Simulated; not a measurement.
## A decomposition energy, worked out: MgSnO2

Level of theory: DFT PBE, scalar-relativistic, plane waves, PAW. Settings: cutoff 420 eV, Γ-centred meshes spaced at most about 0.3 Å⁻¹ (2π included), Gaussian smearing. No spin polarisation.

Energies over the elements count from the elements' standard structures at the same level (O₂ as a molecule), with no fitted energy shifts. The references include grey tin.

Temperature and zero-point effects are left out. No dispersion correction is applied, so the spacing and binding between layers, chains or molecules are poorly described (SnO P4/nmm).

A trial structure of MgSnO2 (reached from: close-packed anion layers stacked AB; relaxed: space group P-3m1 (No. 164), a = 3.184 Å, c = 5.939 Å) has a formation energy of -1.515 eV/atom. At its composition the lowest mixture among the elements and 12 reference phases computed alike (others may be missing) consists of these:

```
       phase             source  ΔE_f (eV/atom)
 MgO (Fm-3m)  Materials Project          -2.685
SnO (P4/nmm)  Materials Project          -1.261
```

Task: Write the balanced decomposition and find its energy per atom, per formula unit and per mole of formula units.

Result: Balancing Mg, Sn and O gives MgSnO2 → MgO + SnO. The left side holds 4 atoms, and the products take 2/4 (MgO) and 2/4 (SnO) of them. The mixture therefore lies at 2/4 × (-2.685) + 2/4 × (-1.261) = -1.973 eV/atom. The reaction energy is -1.973 − (-1.515) = -0.458 eV/atom. Times 4 atoms that is -1.832 eV per MgSnO2, and times 96.485 it is -177 kJ per mole of MgSnO2. Decomposition is downhill, so the trial structure is unstable against this mixture.
